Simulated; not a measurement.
**Data sheet: Mg₂H₆Os (DFT)**

Mg₂H₆Os:
```xyz
9
Lattice="0.0000 3.3092 3.3092 3.3092 0.0000 3.3092 3.3092 3.3092 0.0000" Properties=species:S:1:pos:R:3 pbc="T T T"
Mg     4.9638     4.9638     4.9638
Mg     1.6546     1.6546     1.6546
H      3.3092     3.3092     4.9265
H      3.3092     3.3092     1.6920
H      4.9265     3.3092     3.3092
H      1.6920     3.3092     3.3092
H      3.3092     4.9265     3.3092
H      3.3092     1.6920     3.3092
Os     0.0000     0.0000     0.0000
```

Space group Fm-3m (No. 225); conventional cell a = 6.6184 Å, b = 6.6184 Å, c = 6.6184 Å, α = 90.00°, β = 90.00°, γ = 90.00°.

Method: DFT-PBEsol with PAW potentials. The cell and atoms are relaxed at this level. Other levels are named where they apply.

**Cell and energy**

```
Property                                                      Result
-----------------------------------------------------  -------------
Volume per atom                                              8.05 Å³
Density                                                   5.61 g/cm³
Formation energy from the elements (no fitted shifts)  -0.39 eV/atom
```

**Electronic structure**

```
Quantity                                                                                                   Value
------------------------------------------------  --------------------------------------------------------------
Band gap                                                                   3.25 eV (smallest direct gap 3.26 eV)
Valence-band maximum                                                                                        at W
Conduction-band minimum                           on the Γ–X line, 83 % of the way from Γ (6 equivalent valleys)
Electron effective mass                                                    0.53, 0.53, 2.4 mₑ (principal values)
Electron effective mass with spin–orbit coupling                           0.55, 0.55, 2.2 mₑ (principal values)
Hole effective mass with spin–orbit coupling                                  4.0, 4.0, 12 mₑ (principal values)
HSE06 gap on the PBEsol cell                                                                             4.63 eV
Gap with spin–orbit coupling                                                                             3.10 eV
```

**Mechanics**

```
Item                                                                          Result
--------------------------------------------  --------------------------------------
Bulk modulus (Birch–Murnaghan fit)                                          82.4 GPa
Pressure derivative B′                                                           4.0
Elastic constants (relaxed ions, GPa)              C11 = 157, C12 = 45.2, C44 = 57.8
Mechanical stability                          stable (all eigenvalues of C positive)
Hill bulk and shear moduli                                         82.5 and 57.1 GPa
Young's modulus                                                              139 GPa
Poisson's ratio                                                                 0.22
Debye temperature from the elastic constants                                   524 K
```

**Dielectric response**

```
Item                                                                              Value
--------------------------------------------------------  -----------------------------
Electronic dielectric constant ε∞ (DFPT)                                           5.26
Static dielectric constant ε0 (ions relaxed, cell fixed)                           16.6
Born charges (a third of the trace)                       Mg +2.14, H -0.08, Os -3.82 e
```

**Phonons**

```
Item                                                                       Value
--------------------------------------------------  ----------------------------
Highest zone-centre frequency (without LO–TO term)                     2086 cm⁻¹
Zone-centre stability                                     no imaginary mode at Γ
Dynamical stability on the path                     stable (no imaginary branch)
Zero-point energy                                                 147.6 meV/atom
Vibrational entropy at 300 K                             12.8 J/(K·mol of atoms)
```

The workflow started from a Materials Project entry (that database holds measured and hypothetical structures alike); the Crystallography Open Database copy checked does not list it. Whether it is the stable phase at ambient conditions was not checked. The cell was relaxed with PBEsol under the symmetry of its start. The run is not spin-polarised. The references are the lowest solids computed at this level, not always the standard phases (solids in place of the gases). Scalar-relativistic: spin–orbit coupling is off unless named, which matters more the heavier the elements.

Potentials: the later of the program's two PAW sets.
